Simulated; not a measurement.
Input file for the unnamed code:

Unnamed-code input:
```yaml
crystal:
  lattice:
    - [0.0, 2.7503954565, 2.7503954565]
    - [2.7503954565, 0.0, 2.7503954565]
    - [2.7503954565, 2.7503954565, 0.0]
  atoms:
    - { symbol: Os, position: [0.0, 0.0, 0.0] }
    - { symbol: Os, position: [0.25, 0.25, 0.25] }
kpoints:
  mp_grid: { grid: [13, 13, 13] }
  band_path:
    path:
      - [[0.0, 0.0, 0.0], [0.5, 0.0, 0.5], [0.625, 0.25, 0.625]]  # Γ-X-U
      - [[0.375, 0.375, 0.75], [0.0, 0.0, 0.0], [0.5, 0.5, 0.5], [0.5, 0.25, 0.75], [0.5, 0.0, 0.5]]  # K-Γ-L-W-X
    npoints: 18
basis: { xc_grid: 2 }
hamiltonian:
  xc: pbesol
  pseudopotentials: { kind: paw }
scf:
  n_extra_bands: 8
  convergence: { dr2_threshold: 0.0000000001 }
  occupations: { method: gaussian, width: 0.1 }
checkpoint: { write: metal.run }
output:
  forces: true
  stress: true
  eigenvalues: true
  cutoff_correction: 700 eV
  dos:
    e_range: [-15.0, 12.0]
    de: 0.05
    nscf_kmesh: { grid: [20, 20, 20] }
    projected: { site_lists: { cell: [Os] } }
```

Output (shortened):

```
Pseudopotentials: kind: paw
Pseudopotential: Os, paw, valence charge 16
Functional definition: PBEsol
Crystal: 2 atoms, lattice volume = 41.612 Å³
Basis set: ecut = 420 eV, 869 PW (Γ), exchange–correlation on 54×54×54 points (8 copies of the dense FFT grid, shifted against one another)
Bands: 24, of which v1, the nominal top of the filled ones, is band 16 counted from 1 (15 counted from 0)
Symmetry: 48 space group operations
Space group: Fd-3m (ITA 227), of the structure as read, at distance tolerance 3.5e-5 Å
k-points: 84 of 2197
PAW frozen core: Os, regenerated for the run's functional, and the local potential with it
Initial wavefunctions: pseudopotential atomic-orbital guess
Eigensolver: davidson
Functional: x = pbesol(κ = 0.804, μ = 0.12345679012345678), c = pbesol(β = 0.046)
SCF iter   1: F=—  HF=-22499.121597 eV  |F-HF|=—  |Δ(HF+E_count)|=         —  Δρ=8.14e-3  dr2=3.11e-2  ethr=1.77e-3  ⟨swp⟩=5.4  Hψ=8825  notcnv=0  defer=25
all-band conjugate gradients solve this SCF's bands
preconditioner: auto → Kerker (q_TF=auto, 2.611 Å⁻¹)
SCF iter   2: F=—  HF=-22499.117557 eV  |F-HF|=—  |Δ(HF+E_count)|=   4.04e-3  Δρ=4.50e-3  dr2=1.01e-2  ethr=9.72e-5  ⟨swp⟩=1.3  Hψ=2839  notcnv=0  defer=52
SCF iter   3: F=—  HF=-22499.115867 eV  |F-HF|=—  |Δ(HF+E_count)|=   1.69e-3  Δρ=8.32e-4  dr2=3.48e-4  ethr=3.15e-5  ⟨swp⟩=2.0  Hψ=2506  notcnv=0  defer=52
SCF iter   4: F=—  HF=-22499.115825 eV  |F-HF|=—  |Δ(HF+E_count)|=   4.20e-5  Δρ=1.98e-4  dr2=2.28e-5  ethr=1.09e-6  ⟨swp⟩=2.1  Hψ=2441  notcnv=0  defer=52
SCF iter   5: F=—  HF=-22499.115827 eV  |F-HF|=—  |Δ(HF+E_count)|=   2.24e-6  Δρ=5.67e-5  dr2=1.35e-6  ethr=7.14e-8  ⟨swp⟩=2.2  Hψ=2437  notcnv=0  defer=52
SCF iter   6: F=—  HF=-22499.115829 eV  |F-HF|=—  |Δ(HF+E_count)|=   1.75e-6  Δρ=1.26e-5  dr2=4.82e-8  ethr=4.22e-9  ⟨swp⟩=2.2  Hψ=2444  notcnv=0  defer=52
SCF iter   7: F=—  HF=-22499.115829 eV  |F-HF|=—  |Δ(HF+E_count)|=   4.96e-8  Δρ=1.93e-6  dr2=8.48e-10  ethr=1.51e-10  ⟨swp⟩=2.0  Hψ=2445  notcnv=0  defer=52
SCF iter   8: F=-22499.115829 eV  HF=-22499.115829 eV  |F-HF|=2.18e-11  |Δ(HF+E_count)|=   1.19e-9  Δρ=2.11e-7  dr2=8.11e-12  ethr=1.00e-12  ⟨swp⟩=8.3  Hψ=7353  notcnv=0
SCF 1 converged in 8 iterations: F = -22499.115829 eV  dr2 = 8.11e-12
NSCF: frozen V_eff on 110 k-points
NSCF: frozen V_eff on 256 k-points
SCF converged after 8 iterations
Free energy (F): -22499.115829 eV
Harris-Foulkes:  -22499.115829 eV  (|F-HF|=2.18e-11)
Internal energy: -22499.109092 eV  (E = F + TS)
E sigma→0 (E₀):  -22499.112461 eV
Entropy (-TS):   -0.006737 eV (-3.368 meV/atom)
Estimated correction to a cutoff of 700 eV: -0.004694 eV
Fermi energy:    15.619936 eV
--- Per-component energies (eV) ---
  E_band       = -443.732389
  E_kinetic    = 1120.452549
  E_local      = -2875.814943  (includes V_loc(G=0)·N_el)
  E_nonlocal   = 6.421424
  E_hartree    = 1146.200457
  E_xc         = -526.164932
  E_vxc        = -561.833794  (∫ρ·V_xc dr)
  E_paw        = -17760.781469  (= ΣΔE_a)
  E_vpaw       = -425.358332  (= ΣTr[D̂ρ^β])
  E_aug_tail   = -0.000174  (compensation charges beyond the density's cutoff)
  E_ewald      = -3609.917870
  E_core_change = 0.495866  (= ΣΔE_core)
  E_smearing   = -0.006737  (= −TS)
  E_closure    = 0.000000  (closes the sum)
  Σ components = -22499.115829   (vs F -22499.115829, Δ=0.00e0)
  [band-id]    e_kinetic+e_local+e_nonlocal+2·e_hartree+e_vxc+e_vpaw+e_augmentation_tail = -443.732356   (vs E_band -443.732389, Δ=3.29e-5)
--- Forces (eV/Å), atoms counted from 1 ---
  atom   1  Os     0.00000000     0.00000000     0.00000000
  atom   2  Os     0.00000000     0.00000000     0.00000000
  max |Σ_I F_I| component: 1.85e-17 eV/Å
--- Stress (GPa, compression-positive) ---
        0.000107       0.000000       0.000000
        0.000000       0.000107       0.000000
        0.000000       0.000000       0.000107
  P = ⅓ Tr σ = 0.0001 GPa (0.001 kbar)
  The stress holds the Pulay correction. Without it, at fixed plane waves, as pw.x and ABINIT print it: P = -0.0412 GPa
  The stress includes an estimate of the error left by incomplete SCF convergence (largest component -0.0001 GPa).
--- Band table (eV; the first three rows and the last of 84) ---
  k-point 0: bands = ["-70.6033", "-70.2784", "-30.3730", "-30.3730", "-30.3730", "-29.4371", "-29.4371", "-29.4371", "7.8824", "11.3174", "11.3174", "12.0045", "12.0045", "12.0045", "15.0833", "15.0833", "15.0833", "18.3195", "18.3195", "26.8010", "26.8427", "28.2664", "28.2664", "28.2664"]
  k-point 1: bands = ["-70.5998", "-70.2820", "-30.3792", "-30.3792", "-30.3714", "-29.4392", "-29.4306", "-29.4306", "7.9949", "11.2491", "11.2491", "11.9879", "12.1184", "12.1184", "14.9505", "15.0642", "15.0642", "18.3082", "18.3082", "26.3744", "26.9142", "28.2840", "28.2840", "28.6220"]
  k-point 2: bands = ["-70.5897", "-70.2923", "-30.3959", "-30.3959", "-30.3671", "-29.4449", "-29.4127", "-29.4127", "8.3206", "11.1489", "11.1489", "11.9442", "12.3241", "12.3241", "14.6095", "15.0441", "15.0441", "18.2667", "18.2667", "25.3306", "26.3034", "28.0911", "28.0911", "28.4601"]
  k-point 83: bands = ["-70.4565", "-70.4272", "-30.5785", "-30.5618", "-29.9689", "-29.8525", "-29.2392", "-29.2235", "10.4892", "10.5240", "11.7768", "11.8741", "13.2748", "13.4666", "13.5757", "14.0914", "18.0423", "18.2126", "18.4841", "18.7306", "19.4033", "20.0308", "29.2732", "30.0593"]
  band table: 24 of 24 bands, residual norms ≤ 1.0e-3 eV
```

Cost: about 10 core-seconds (a rough figure) on shared cores.

The start of the workflow was typed in or built on a structure type; neither database checked (COD, Materials Project) lists it. It is not the phase usual at ambient conditions (space group No. 194). The cell was relaxed with PBEsol under the symmetry of its start; of distortions, only those at the zone centre were tested. No spin polarisation was allowed. Scalar-relativistic: spin–orbit coupling is off unless named, which matters more the heavier the elements.

Potentials: the later of the program's two PAW sets.

The unnamed code is a plane-wave DFT program.
